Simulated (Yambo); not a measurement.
Yambo run on a free-standing BN monolayer (symmetry P-6m2, slab cell 13.0 Å high). The wavefunctions are PBE (pw.x of Quantum ESPRESSO, ONCV potentials, no spin-orbit coupling) ones on a 12×12×1 mesh (4 occupied bands); a = b = 2.508 Å, c = 13.000 Å, α = β = 90.00°, γ = 120.00°.

Yambo input:

```
rim_cut
HF_and_locXC
RandQpts= 1000000
RandGvec= 2 Ry
CUTGeo= "slab z"
EXXRLvcs= 84 Ry
VXCRLvcs= 336 Ry
% QPkrange
 1 | 1 | 4 | 5 |
 7 | 7 | 4 | 5 |
 19 | 19 | 4 | 5 |
%
```

k points by index: 1 = Γ, 7 = M, 19 = K.

Table of the .hf output:

```
#    K-point    Band    Eo [eV]    Ehf [eV]    Vxc [eV]    Vnlxc [eV]
#
    1    4    -1.359035    -5.781759    -18.38959    -22.81231
    1    5    4.751442    7.244471    -3.905145    -1.412116
    7    4    -0.901143    -4.630821    -15.61989    -19.34957
    7    5    4.820713    9.802572    -10.86062    -5.878765
    19    4    0.000000    -3.374991    -16.61435    -19.98935
    19    5    4.699327    9.930823    -10.84129    -5.609799
```
Exchange alone, without screening.

Geometry relaxed with PBE+D3(BJ).
